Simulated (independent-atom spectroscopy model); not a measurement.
Simulated: specular X-ray reflectivity by Parratt recursion with Névot-Croce roughness and Henke factors; no beam divergence or background; θ is the grazing angle of incidence, not 2θ. Photon energy 17479.3 eV (λ = 0.7093 Å).

**Question.** A film of BN lies on SiC (density 3.21 g/cm³, roughness 0.16 nm). What thickness, density and surface roughness give this curve?

```
θ (°)  log₁₀ R
  0.1     0.00
 0.15    -2.15
  0.2    -2.92
 0.25    -2.61
  0.3    -2.76
 0.35    -3.14
  0.4    -3.80
 0.45    -5.08
  0.5    -4.36
 0.55    -4.07
  0.6    -4.12
 0.65    -4.42
  0.7    -5.08
 0.75    -6.64
  0.8    -5.25
 0.85    -4.96
  0.9    -5.00
 0.95    -5.29
    1    -6.01
 1.05    -7.20
  1.1    -5.92
 1.15    -5.66
  1.2    -5.71
 1.25    -6.01
  1.3    -6.69
 1.35    -7.10
  1.4    -6.46
 1.45    -6.27
  1.5    -6.33
 1.55    -6.61
  1.6    -7.10
 1.65    -7.22
  1.7    -6.92
 1.75    -6.81
  1.8    -6.88
 1.85    -7.12
  1.9    -7.40
 1.95    -7.45
    2    -7.33
 2.05    -7.29
  2.1    -7.37
 2.15    -7.54
  2.2    -7.70
 2.25    -7.75
  2.3    -7.72
 2.35    -7.73
  2.4    -7.80
 2.45    -7.92
  2.5    -8.02
 2.55    -8.07
  2.6    -8.09
 2.65    -8.13
  2.7    -8.20
 2.75    -8.29
  2.8    -8.36
 2.85    -8.42
  2.9    -8.46
 2.95    -8.51
    3    -8.58
 3.05    -8.65
```

**Answer.** The curve was made with thickness 6.87 nm, density 2.05 g/cm³ and roughness 0.37 nm. In a fit the fringe spacing fixes the thickness, the fringe contrast the density (the film is lighter than the substrate, whose critical angle can dominate), and the decay at high angle the roughness. Three successive clear minima on this grid, from 1.65° to 2.25°, give λ/(2Δsin θ) ≈ 6.8 nm without a refraction correction.
